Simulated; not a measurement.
TiPbO3 (cubic perovskite)

Space group Pm-3m (No. 221); a = b = c = 3.9195 Å, α = β = γ = 90.00°

| atom | site | symmetry | x | y | z |
|---|---|---|---|---|---|
| Pb | 1a | m-3m | 0.0000 | 0.0000 | 0.0000 |
| Ti | 1b | m-3m | 0.5000 | 0.5000 | 0.5000 |
| O | 3c | 4/mm.m | 0.0000 | 0.5000 | 0.5000 |

The volume is varied about the relaxed value V₀ at fixed cell shape. Symmetry pins the atoms to their sites.

These are PBEsol (plane waves to 420 eV, PAW, scalar-relativistic) values and carry that method's errors. k mesh 9×9×9 (Γ-centred), Fermi-Dirac smearing 0.05 eV. E stands for the smeared free energy. Stress and pressure are positive under compression. Spin-orbit coupling is left out, though Pb is heavy. The PAW data are the program's earlier set. This is a high-temperature form of TiPbO3. TiPbO3 is run without spin polarisation. TiPbO3 was relaxed with its symmetry unable to fall. The zero of ΔE is the relaxed starting cell.

The scan covers V/V₀ from 0.900 to 1.100 in 9 points.

Q: What is the fitted pressure derivative B₀′?

A: 4.5.

Q: What bulk modulus B₀ follows from a third-order Birch-Murnaghan fit?

A: 191 GPa.

(Under strain, the slope of the energy per volume gives the stress and its curvature an elastic modulus.)
